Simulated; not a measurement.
Nb$_{2}$OSSe:
```
Nb2OSSe
1.0
    4.05887     0.00000     0.00000
    0.00000     4.05887     0.00000
    0.00000     0.00000    33.00000
O Nb Se S
1 2 1 1
Direct
  0.00000   0.00000   0.48016
  0.50000   0.00000   0.49738
  0.00000   0.50000   0.49738
  0.50000   0.50000   0.55180
  0.50000   0.50000   0.44820
```
Free-standing layer in the xy plane with vacuum along z and no interaction between images.

Relaxed with PBE. Special points in fractions of this cell's reciprocal vectors: M (0.500, 0.500, 0.000); Γ (0.000, 0.000, 0.000); X (0.000, 0.500, 0.000).

Question: List the band energies nearest the Fermi level at these points for PBE in a plane-wave PAW code.

Answer: In eV from the Fermi level; about four levels below and three above (degenerate sets whole), none deeper than 8.9 eV; points with the same levels are listed once.

| k | below | above |
|---|---|---|
| M | -3.18 -3.18 -1.38 -1.38 -0.58 | 1.38 1.87 3.18 3.18 |
| Γ | -2.29 -2.29 -2.12 -0.33 | 0.38 1.67 1.67 |
| X | -2.91 -2.90 -0.74 -0.04 | 0.02 0.48 1.03 |

Space group P4mm (V2Se2O-type). The layer was typed in or built on a layer type; whether it exists free-standing was not checked. Symmetry was held in the PBE relaxation; its stability against distortions is not shown here. The workflow began spin-polarised and lost its moments. Spin–orbit coupling is left out wherever it is not named.

Potentials: the later of the program's two PAW sets.
